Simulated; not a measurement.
Ca2ZnN2:
```
CELL_PARAMETERS angstrom
     -1.79757     1.79757     6.29249
      1.79757    -1.79757     6.29249
      1.79757     1.79757    -6.29249
ATOMIC_POSITIONS crystal
  Zn 0.00000 0.00000 0.00000
  Ca 0.33660 0.33660 0.00000
  Ca 0.66340 0.66340 0.00000
  N  0.14610 0.14610 0.00000
  N  0.85390 0.85390 0.00000
```

Relaxed with PBE. Special points in fractions of this cell's reciprocal vectors: Γ (0.000, 0.000, 0.000); X (0.000, 0.000, 0.500); P (0.250, 0.250, 0.250); N (0.000, 0.500, 0.000); M (0.500, 0.500, -0.500); S (0.270, 0.730, -0.270); S0 (-0.270, 0.270, 0.270); R (-0.041, 0.041, 0.500); G (0.500, 0.500, -0.041).

Problem. List the band energies nearest the valence-band maximum at these points for PBE in a plane-wave PAW code.

Solution. In eV from the valence-band maximum; about four levels below and three above (degenerate sets whole), none deeper than 8.9 eV; points with the same levels are listed once.

| k | below | above |
|---|---|---|
| Γ | -0.70 -0.70 -0.12 -0.12 | 0.90 2.41 3.81 |
| X | -2.19 -1.83 -1.25 -0.84 | 1.15 3.10 3.10 |
| P | -2.22 -2.22 -1.86 -1.07 -1.07 | 1.77 1.77 3.44 |
| N | -2.06 -2.01 -1.46 -0.92 | 0.78 3.60 5.15 |
| M | -0.70 -0.70 0.00 0.00 | 2.29 2.66 4.01 4.01 |
| S | -2.60 -1.69 -1.44 -0.91 | 0.79 3.69 5.09 |
| R | -2.10 -1.86 -1.28 -0.83 | 1.17 2.87 3.17 |

Space group I4/mmm. The workflow started from an entry of the Crystallography Open Database (COD). Its standing as an ambient phase is unchecked. Symmetry was held in the PBE relaxation; its stability against distortions is not shown here.

Potentials: the later of the program's two PAW sets.
